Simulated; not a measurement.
GeSb2Te4:
```cif
data_GeSb2Te4
_chemical_formula_sum 'Ge1 Sb2 Te4'
_space_group_name_H-M_alt 'P 1'
_space_group_IT_number 1
_cell_length_a 14.08765
_cell_length_b 14.08765
_cell_length_c 14.08765
_cell_angle_alpha 17.401
_cell_angle_beta 17.401
_cell_angle_gamma 17.401
loop_
_space_group_symop_operation_xyz
  'x, y, z'
loop_
_atom_site_label
_atom_site_type_symbol
_atom_site_fract_x
_atom_site_fract_y
_atom_site_fract_z
_atom_site_occupancy
Ge1 Ge 0.00000 0.00000 0.00000 1
Sb1 Sb 0.42197 0.42197 0.42197 1
Sb2 Sb 0.57803 0.57803 0.57803 1
Te1 Te 0.12947 0.12947 0.12947 1
Te2 Te 0.87053 0.87053 0.87053 1
Te3 Te 0.29296 0.29296 0.29296 1
Te4 Te 0.70704 0.70704 0.70704 1
```

This is the r²SCAN+D4-relaxed structure.

Q: All from the unnamed program at the r²SCAN+D4 level (PAW), unless another level is named. Predict the Bader charges.

A: Ge +0.44, Sb +0.60, Te -0.47 to -0.35 e.

Space group R-3m. The cell was relaxed with r²SCAN+D4 under the symmetry of its start. Scalar-relativistic: spin–orbit coupling is off unless named, which matters more the heavier the elements.

Potentials: the later of the program's two PAW sets.
